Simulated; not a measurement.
A relaxed structure of TiSi$_{2}$. Space group Cmcm (No. 63). Method: PBEsol (plane waves to 420 eV, PAW, scalar-relativistic).

```cif
data_Si8Ti4
_chemical_formula_sum 'Ti4 Si8'
_space_group_name_H-M_alt 'Cmcm'
_space_group_IT_number 63
_space_group_name_Hall '-C 2c 2'
_cell_length_a 6.01456
_cell_length_b 6.56832
_cell_length_c 5.04204
_cell_angle_alpha 90.000
_cell_angle_beta 90.000
_cell_angle_gamma 90.000
loop_
_atom_site_label
_atom_site_type_symbol
_atom_site_symmetry_multiplicity
_atom_site_Wyckoff_symbol
_atom_site_fract_x
_atom_site_fract_y
_atom_site_fract_z
_atom_site_occupancy
Ti1 Ti 4 c 0.00000 0.68537 0.25000 1
Si1 Si 8 e 0.19565 0.00000 0.00000 1
```
(The calculation used a cell of 6 atoms; values per cell refer to that cell.)

```json
{
  "volume_per_atom": "16.60 Å³",
  "density": "3.47 g/cm³",
  "band_gap": "no gap (metallic)",
  "Density of states at the Fermi level": "about 0.43 states/eV/atom (0.05 eV Fermi–Dirac broadening, 11×11×9 k-mesh)",
  "shortest_distances": "Si–Si 2.35 Å; Si–Ti 2.53 Å; Ti–Ti 3.51 Å",
  "k-mesh": "11×11×9"
}
```

Band energies at high-symmetry points (eV from the Fermi level; labels of this space group; no spin-orbit coupling), from −5 eV up to 1.7 eV:

```
point                                                             energies
-----  -------------------------------------------------------------------
Γ           -4.30 -3.56 -2.44 -2.37 -1.91 -1.79 -1.74 -0.19 0.16 0.63 0.84
Y          -4.71 -4.62 -2.95 -1.82 -1.46 -0.32 -0.30 -0.29 -0.23 1.05 1.63
C0          -4.72 -4.61 -2.99 -1.82 -1.43 -0.47 -0.37 -0.23 0.00 1.04 1.64
Σ0          -4.72 -4.61 -2.99 -1.82 -1.43 -0.47 -0.37 -0.23 0.00 1.04 1.64
Z      -3.49 -3.49 -2.34 -2.34 -1.33 -1.33 -0.86 -0.86 1.16 1.16 1.56 1.56
A0     -4.33 -4.33 -3.83 -3.83 -0.62 -0.62 -0.24 -0.24 0.16 0.16 0.86 0.86
E0     -4.33 -4.33 -3.83 -3.83 -0.62 -0.62 -0.24 -0.24 0.16 0.16 0.86 0.86
T      -4.36 -4.36 -3.90 -3.90 -0.57 -0.57 -0.29 -0.29 0.21 0.21 0.82 0.82
```

No spin polarisation in the result.

The run could not lose the symmetry of its start.

It was reached from a disturbed copy of a Fm-3m (No. 225) cell (fluorite type), against which it lies -0.32 eV/atom.

The first start was generated by placing the elements on the sites of a structure type. Materials Project lists a structure of TiSi2 in the same space group, Cmcm (No. 63); the sites were not compared with it, nor with measured phases.
